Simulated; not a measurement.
The relaxed structure here is a generated cell of Si2W: the first start was made by placing the elements on the sites of a structure type, and the end was not matched to a known phase here, so it may be hypothetical. Known forms of Si2W include space group No. 139.

The end point of a relaxation of Si2W. Space group P6mm (No. 183). Method: r2SCAN (plane waves to 500 eV, PAW, scalar-relativistic).

```xyz
3
Lattice="4.3438 0.0000 0.0000 -2.1719 3.7618 0.0000 0.0000 0.0000 2.6195" Properties=species:S:1:pos:R:3 pbc="T T T"
W      0.0000     0.0000     2.3435
Si     2.1719     1.2539     1.5770
Si     0.0000     2.5079     1.5770
```

```yaml
volume_per_atom: 14.27 Å³
band_gap: zero (metallic)
Density of states at the Fermi level: about 0.37 states/eV/atom (0.05 eV Fermi–Dirac broadening, 12×12×18 k-mesh)
shortest_distances: Si–Si 2.51 Å; W–W 2.62 Å; Si–W 2.62 Å
k-mesh: 12×12×18
```

No spin polarisation in the result.

The run could not lose the symmetry of its start: the end is stationary, and may be a saddle point rather than a minimum.

It was reached from a disturbed copy of a P6/mmm (No. 191) cell, against which it lies -0.07 eV/atom.
